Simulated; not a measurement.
Se (trigonal Se type, P3_121) at seven volumes, the unnamed program at the PBE+D3(BJ) level (PAW), shape and atoms relaxed at each. One row is withheld.

```
V (Å³/atom)  P (GPa)
-----------  -------
22.285          3.14
23.019             ?
23.754          0.80
24.489          0.00
25.223         -0.55
25.958         -1.01
26.693         -1.30
```

Fit the shown pressures and predict the withheld one.

P = (3/2)B₀(x^(7/2) − x^(5/2))[1 + (3/4)(B′ − 4)(x − 1)] with x = (V₀/V)^(2/3). Least squares on the six rows gives V₀ = 24.506 Å³/atom, B₀ = 22.3 GPa, B′ = 8.57. At V = 23.019, x = 1.0426 and P = 1.81 GPa. The run itself gave 1.78 GPa.

The cell was relaxed with PBE+D3(BJ) under the symmetry of its start.

Potentials: the later of the program's two PAW sets.
